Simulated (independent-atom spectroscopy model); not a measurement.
X-ray reflectivity of NbN / Al₂O₃ / Au / InSb / MgO

Model calculation of the specular X-ray reflectivity by Parratt recursion with Névot-Croce roughness and Henke factors; no beam divergence or background; θ is the grazing angle of incidence, not 2θ. Photon energy 6930.3 eV; layers from the top.

```
layer  density (g/cm³)  thickness (nm)  roughness of its top (nm)
  NbN             8.04            10.8                       0.88
Al₂O₃             3.56            4.98                       0.56
   Au            17.07            1.83                       0.61
 InSb             5.57            36.3                       0.61
  MgO             3.58       substrate                       0.55
```

| θ (°) | log₁₀ R |
| --- | --- |
| 0.07 | -0.01 |
| 0.09 | -0.01 |
| 0.11 | -0.02 |
| 0.13 | -0.02 |
| 0.15 | -0.02 |
| 0.17 | -0.03 |
| 0.19 | -0.03 |
| 0.21 | -0.03 |
| 0.23 | -0.04 |
| 0.25 | -0.04 |
| 0.27 | -0.05 |
| 0.29 | -0.05 |
| 0.31 | -0.06 |
| 0.33 | -0.07 |
| 0.35 | -0.08 |
| 0.37 | -0.10 |
| 0.39 | -0.13 |
| 0.41 | -0.19 |
| 0.43 | -0.30 |
| 0.45 | -0.49 |
| 0.47 | -0.71 |
| 0.49 | -0.74 |
| 0.51 | -0.64 |
| 0.53 | -0.63 |
| 0.55 | -0.66 |
| 0.57 | -0.70 |
| 0.59 | -0.80 |
| 0.61 | -0.97 |
| 0.63 | -1.24 |
| 0.65 | -1.55 |
| 0.67 | -1.80 |
| 0.69 | -1.77 |
| 0.71 | -1.56 |
| 0.73 | -1.40 |
| 0.75 | -1.31 |
| 0.77 | -1.26 |
| 0.79 | -1.22 |
| 0.81 | -1.22 |
| 0.83 | -1.28 |
| 0.85 | -1.40 |
| 0.87 | -1.55 |
| 0.89 | -1.71 |
| 0.91 | -1.87 |
| 0.93 | -2.07 |
| 0.95 | -2.27 |
| 0.97 | -2.37 |
| 0.99 | -2.35 |
| 1.01 | -2.27 |
| 1.03 | -2.16 |
| 1.05 | -2.07 |

The reflectivity stays below one half from 0.43° on. Away from its ends the grid shows 3 minima deeper than 0.02 in log₁₀ R, and log₁₀ R is -2.1 at 1.05°.
